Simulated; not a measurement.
Data:

γ-Si₃N₄ (spinel, high-pressure phase, space group Fd-3m)

```cif
data_N32Si24
_chemical_formula_sum 'Si24 N32'
_space_group_name_H-M_alt 'Fd-3m :1'
_space_group_IT_number 227
_space_group_name_Hall 'F 4d 2 3 -1d'
_cell_length_a 7.78930
_cell_length_b 7.78930
_cell_length_c 7.78930
_cell_angle_alpha 90.000
_cell_angle_beta 90.000
_cell_angle_gamma 90.000
loop_
_atom_site_label
_atom_site_type_symbol
_atom_site_symmetry_multiplicity
_atom_site_Wyckoff_symbol
_atom_site_fract_x
_atom_site_fract_y
_atom_site_fract_z
_atom_site_occupancy
Si1 Si 16 c 0.12500 0.12500 0.12500 1
Si2 Si 8 b 0.50000 0.50000 0.50000 1
N1 N 32 e 0.36754 0.36754 0.36754 1
```
(The calculation used a cell of 14 atoms; values per cell refer to that cell.)

Equation-of-state scan: isotropic scaling of the cell above, V₀ being its volume. The atoms relax within the cell's symmetry.

The numbers are results of PBE (plane waves to 420 eV, PAW, scalar-relativistic), not measurements. k mesh 6×6×6 (Γ-centred), Fermi-Dirac smearing 0.05 eV. E stands for the smeared free energy. Stress and pressure are positive under compression. Si3N4 was placed on the given prototype; this is the spinel structure of γ-Si3N4, a known phase made at high pressure; the measured ambient cells at hand have space group No. 159 or 176. Si3N4 was relaxed with its symmetry unable to fall. ΔE is measured from the relaxed starting cell.

The scan covers V/V₀ from 0.900 to 1.100 in 11 points.

Q: What is ΔE at V/V₀ = 1.100?

A: 65.4 meV/atom.

Q: What pressure does the cell carry at V/V₀ = 0.900?

A: 38.4 GPa.

Q: What is ΔE at V/V₀ = 0.900?

A: 92.4 meV/atom.

(A scan under strain: stresses follow from slopes of the energy per volume, elastic moduli from its curvatures.)
